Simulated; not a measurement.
**RaGe2 in the MoSi2-type structure**

Level of theory: DFT, PBEsol, scalar-relativistic, no spin polarisation; plane waves to 600 eV with PAW datasets, 12×12×12 k-mesh, Gaussian smearing of 0.05 eV. The datasets are the program's generated set soft_2.

```
Ra Ge
1.0
    -1.85622    1.85622    5.99714
     1.85622   -1.85622    5.99714
     1.85622    1.85622   -5.99714
Ra Ge
1 2
Cartesian
  0.0000 0.0000 0.0000
  0.0000 0.0000 3.4937
  0.0000 0.0000 8.5005
```

The start was a prototype's sites filled with these elements, not a measured cell.

The pressure at this geometry is -1.7 GPa.

Task: Which orbitals carry the states at the Fermi level, and how many states are there?

Result: Within 0.1 eV of it: Ge 4p 89 % (shares among the projected shells). The density of states at the Fermi level is about 1.1 states/eV per cell, averaged over 0.3 eV.

Density of states (tetrahedra, averaged over 0.5 eV; states/eV per cell of 3 atoms; energy in eV from the Fermi level):

| E (eV) | DOS |
| --- | --- |
| -6.60 | 0.87 |
| -6.10 | 0.61 |
| -5.60 | 0.73 |
| -5.10 | 0.23 |
| -4.60 | 0.03 |
| -4.10 | 0.08 |
| -3.60 | 0.48 |
| -3.10 | 1.04 |
| -2.60 | 1.65 |
| -2.10 | 1.52 |
| -1.60 | 1.71 |
| -1.10 | 2.25 |
| -0.60 | 2.31 |
| -0.10 | 1.30 |
| 0.40 | 1.09 |
| 0.90 | 2.04 |
| 1.40 | 2.22 |
| 1.90 | 1.93 |
| 2.40 | 2.12 |
| 2.90 | 2.08 |

Spin–orbit coupling, which matters for such heavy elements, is left out.

The PBEsol single point behind this (3 atoms in its input) took 19 s of wall time on 4 threads (processor not recorded). The program was a development build.
